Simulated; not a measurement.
VPO4:
```cif
data_O8P2V2
_chemical_formula_sum 'V2 P2 O8'
_space_group_name_H-M_alt 'P 1'
_space_group_IT_number 1
_cell_length_a 4.70719
_cell_length_b 4.70719
_cell_length_c 6.25671
_cell_angle_alpha 90.000
_cell_angle_beta 90.000
_cell_angle_gamma 112.135
loop_
_space_group_symop_operation_xyz
  'x, y, z'
loop_
_atom_site_label
_atom_site_type_symbol
_atom_site_fract_x
_atom_site_fract_y
_atom_site_fract_z
_atom_site_occupancy
V1 V 0.50000 0.50000 0.50000 1
V2 V 0.50000 0.50000 0.00000 1
P1 P 0.14964 0.85036 0.75000 1
P2 P 0.85036 0.14964 0.25000 1
O1 O 0.27697 0.20859 0.75000 1
O2 O 0.72303 0.79141 0.25000 1
O3 O 0.20859 0.27697 0.25000 1
O4 O 0.79141 0.72303 0.75000 1
O5 O 0.25657 0.74343 0.54713 1
O6 O 0.74343 0.25657 0.45287 1
O7 O 0.74343 0.25657 0.04713 1
O8 O 0.25657 0.74343 0.95287 1
```
The run is spin-polarised; directions of the spins, atom by atom: ↑ ↓ 0 0 0 0 0 0 0 0 0 0.

Relaxed with r²SCAN.

### Question
Tabulate the valence density and the electron localisation function along the shortest V–O contact (1.92 Å), the unnamed program at the r²SCAN level (PAW).

### Answer


```
distance from V (Å)  density (e/Å³)   ELF
-------------------  --------------  ----
0.19                          14.39  0.72
0.29                          11.86  0.75
0.38                           8.94  0.76
0.48                           6.12  0.72
0.58                           3.79  0.62
0.67                           2.15  0.43
0.77                           1.21  0.23
0.87                           0.78  0.13
0.96                           0.69  0.16
1.06                           0.80  0.39
1.15                           1.07  0.67
1.25                           1.54  0.81
1.35                           2.32  0.83
1.44                           3.45  0.81
1.54                           4.76  0.74
1.64                           6.00  0.61
1.73                           6.95  0.43
```

The density is the valence pseudo-density with augmentation charge, so density and ELF within about 1 Å of a nucleus are not all-electron values.

Space group Cmcm. The first step of the workflow began from a Materials Project structure, measured or hypothetical; the Crystallography Open Database files this formula in space group No. 63, but the cells were not matched. Whether it is the stable phase at ambient conditions was not checked. Symmetry was held in the r²SCAN relaxation, as lowered by the spin order; its stability against distortions is not shown here. The final state is antiferromagnetic, chosen from 2 collinear starts compared on coarse meshes (ties went to the first, and starts can fall back to one state), not a proven ground state. Other orbital occupations within this spin state were not tried. No Hubbard U is applied.

Potentials: the later of the program's two PAW sets.
